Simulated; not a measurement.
In the unnamed program at the r²SCAN level (PAW), ZrGeS in the tetragonal phase (P4/nmm; Zr on 2c, S on 2c, Ge on 2a) relaxes to a = 3.640 Å, c = 8.064 Å. Against the elements it lies at -1.31 eV/atom, with no fitted shifts.

Electronic character: metallic (no gap).

The bulk modulus is 127 GPa. Bader charges are Zr +1.83, S -1.23, Ge -0.60 e.

The workflow started from an entry of the Crystallography Open Database (COD). Its standing as an ambient phase is unchecked. The cell was relaxed with r²SCAN under the symmetry of its start; its stability against distortions is not shown here. The run is not spin-polarised. The references are the lowest solids computed at this level, not always the standard phases. Spin–orbit coupling is left out wherever it is not named.

Potentials: the later of the program's two PAW sets.
